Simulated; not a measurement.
## Vacancy on the La site of LaTlCd

Level of theory: DFT, PBEsol, scalar-relativistic, no spin polarisation; plane waves to 420 eV with PAW datasets, Γ-centred 2×2×2 mesh, 0.05 eV Gaussian smearing. The datasets are the program's generated set soft_2.

The chain of runs began from a structure of the Materials Project database, expanded in volume; all values here are this work's own. Such entries can be computed or ordered models and not known phases.

One La atom is removed from a 2×2×1 supercell (24 sites) at the volume of the relaxed crystal; the cell stays neutral and its atoms are relaxed. The perfect supercell:

```yaml
crystal:
  lattice:
    - [9.98732, 0.00000, 0.00000]
    - [-4.99366, 8.64927, 0.00000]
    - [0.00000, 0.00000, 7.50705]
  atoms:
    - { symbol: Cd, position: [0.16667, 0.33333, 0.25000] }
    - { symbol: Cd, position: [0.33333, 0.16667, 0.75000] }
    - { symbol: La, position: [0.00000, 0.50000, 0.50000] }
    - { symbol: La, position: [0.00000, 0.00000, 0.00000] }
    - { symbol: Tl, position: [0.16667, 0.33333, 0.75000] }
    - { symbol: Tl, position: [0.33333, 0.16667, 0.25000] }
    - { symbol: Cd, position: [0.16667, 0.83333, 0.25000] }
    - { symbol: Cd, position: [0.33333, 0.66667, 0.75000] }
    - { symbol: La, position: [0.00000, 0.00000, 0.50000] }
    - { symbol: La, position: [0.00000, 0.50000, 0.00000] }
    - { symbol: Tl, position: [0.16667, 0.83333, 0.75000] }
    - { symbol: Tl, position: [0.33333, 0.66667, 0.25000] }
    - { symbol: Cd, position: [0.66667, 0.33333, 0.25000] }
    - { symbol: Cd, position: [0.83333, 0.16667, 0.75000] }
    - { symbol: La, position: [0.50000, 0.50000, 0.50000] }
    - { symbol: La, position: [0.50000, 0.00000, 0.00000] }
    - { symbol: Tl, position: [0.66667, 0.33333, 0.75000] }
    - { symbol: Tl, position: [0.83333, 0.16667, 0.25000] }
    - { symbol: Cd, position: [0.66667, 0.83333, 0.25000] }
    - { symbol: Cd, position: [0.83333, 0.66667, 0.75000] }
    - { symbol: La, position: [0.50000, 0.00000, 0.50000] }
    - { symbol: La, position: [0.50000, 0.50000, 0.00000] }
    - { symbol: Tl, position: [0.66667, 0.83333, 0.75000] }
    - { symbol: Tl, position: [0.83333, 0.66667, 0.25000] }
```

Problem. What does it cost to form the vacancy, with the atom put into elemental La in its standard state?

Solution. 2.16 eV. So small a cell and so coarse a mesh can leave errors of tenths of an eV, and no corrections are included. The vacancy's nearest images are 7.5 Å away.

The relaxed cell with the vacancy (pressure -0.7 GPa against -0.2 GPa without it; gap zero (metallic) against zero (metallic)):

```xyz
23
Lattice="9.9873 0.0000 0.0000 -4.9937 8.6493 0.0000 0.0000 0.0000 7.5071" Properties=species:S:1:pos:R:3 pbc="T T T"
Cd    0.0000    2.8528    1.6633
Cd    2.4706    1.4264    5.8437
La   -2.4968    4.3246    3.7535
Tl    0.0000    2.8480    5.7651
Tl    2.4665    1.4240    1.7419
Cd   -2.5231    7.2229    1.6633
Cd    0.0000    5.7662    5.4313
La   -4.9937    8.6493    3.7535
La   -2.4968    4.3246    0.0000
Tl   -2.5272    7.2252    5.7651
Tl    0.0000    5.7662    2.1434
Cd    4.9937    2.8831    2.0757
Cd    7.5167    1.4264    5.8437
La    2.4968    4.3246    3.7535
La    4.9937    0.0000    0.0000
Tl    4.9937    2.8831    5.3636
Tl    7.5208    1.4240    1.7419
Cd    2.5231    7.2229    1.6633
Cd    4.9937    5.7965    5.8437
La    0.0000    8.6493    3.7535
La    2.4968    4.3246    0.0000
Tl    2.5272    7.2252    5.7651
Tl    4.9937    5.8012    1.7419
```

A hop into the vacancy was tried too, but its band gave no sound barrier (unconverged, held by symmetry or too near the vacancy's images), so it is left out.

Spin–orbit coupling, which matters for such heavy elements, is left out. The k-mesh is coarse, so small energy differences aren't converged.

Timing: 3 timed runs behind this (inputs of 23 to 24 atoms) took 14 s to 13 min of wall time each, on 8 threads (processor not recorded). For example: PBEsol single point (24 atoms), 14 s; PBEsol relaxation (23 atoms), 76 s. Launch command: `dft run input.yaml --threads 8 --pin off --max-ram 12288MiB --backend cpu --events-out ev --progress --plain --runs-dir out`. The times give a sense of scale, and aren't a controlled comparison. The program was a development build.
